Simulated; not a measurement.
Ca:
```
Ca
1.0
   -2.21567     2.21567     2.20569
    2.21567    -2.21567     2.20569
    2.21567     2.21567    -2.20569
Ca
1
Direct
  0.50000   0.50000   0.00000
```

Relaxed with r²SCAN. Special points in fractions of this cell's reciprocal vectors: Γ (0.000, 0.000, 0.000); X (0.000, 0.000, 0.500); M (-0.500, 0.500, 0.500); Z (0.498, 0.498, -0.498); Z0 (-0.498, 0.502, 0.498); P (0.250, 0.250, 0.250); N (0.000, 0.500, 0.000).

Question: List the band energies nearest the Fermi level at these points for the unnamed program at the r²SCAN level (PAW).

Answer: In eV from the Fermi level; about four levels below and three above (degenerate sets whole), none deeper than 8.9 eV; points with the same levels are listed once.

| k | below | above |
|---|---|---|
| Γ | -4.29 | 2.59 2.62 2.62 |
| X | -0.87 -0.18 | 1.60 3.57 3.95 |
| M | – | 0.15 0.16 4.03 4.03 |
| P | – | 0.38 0.38 0.38 |
| N | -0.86 -0.17 | 1.57 3.59 3.96 |

Space group I4/mmm (nearly bcc (W type)). The workflow started from a Materials Project entry (that database holds measured and hypothetical structures alike); the Crystallography Open Database files this formula in space group No. 229, but the cells were not matched. It is not the phase usual at ambient conditions (space group No. 225). The cell lies within 0.08 Å of space group Im-3m (bcc (W type)), so the lower symmetry may be a remainder of the relaxation. The r²SCAN relaxation kept the symmetry of its start; whether a distortion lowers the energy is not shown.

Potentials: the later of the program's two PAW sets.
